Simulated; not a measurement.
How far is this Al₂BN₃ from the hull?

Theory: DFT PBE, scalar-relativistic, plane waves, PAW. All cells share a 420 eV cutoff and Γ-centred k meshes spaced at most about 0.3 Å⁻¹ (2π included). No spin polarisation.

Energies over the elements count from the elements' standard structures at the same level (N₂ as a molecule), with no fitted energy shifts.

All energies are static (0 K, no zero-point motion). Weakly bound directions are ill-defined at this level, which has no dispersion term (BN P6_3/mmc).

The competitors are the elements and 6 reference phases of this chemical system (from databases or known types, among them AlBN2, AlN, B13N2, BN), relaxed at the same level; other known phases may be missing.

The candidate was reached from: Al and B ordered on zinc blende sites.

```
CELL_PARAMETERS angstrom
-1.45414 1.45414 6.38088
1.45414 -1.45414 6.38088
1.45414 1.45414 -6.38088
ATOMIC_POSITIONS crystal
Al 0.65880 0.65880 0.00000
Al 0.34120 0.34120 0.00000
B 0.00000 0.00000 0.00000
N 0.43296 0.93296 0.50000
N 0.06704 0.56704 0.50000
N 0.75000 0.25000 0.50000
```

The lowest competing mixture at this composition:

| phase | space group | source | share of atoms | ΔE_f (eV/atom) |
| --- | --- | --- | --- | --- |
| AlN | P6_3mc (No. 186) | COD | 0.6667 | -1.368 |
| BN | P6_3/mmc (No. 194) | Materials Project | 0.3333 | -1.252 |

Q: What are the hull's energy here, the candidate's formation energy and its margin?

A: The hull lies at -1.329 eV/atom, the weighted sum of the last column. The candidate has -1.016 eV/atom, which is 0.31 eV/atom above it. The candidate matches no cell in the subsets of the Crystallography Open Database and the Materials Project at hand. The margin is far too high for a likely synthesis.
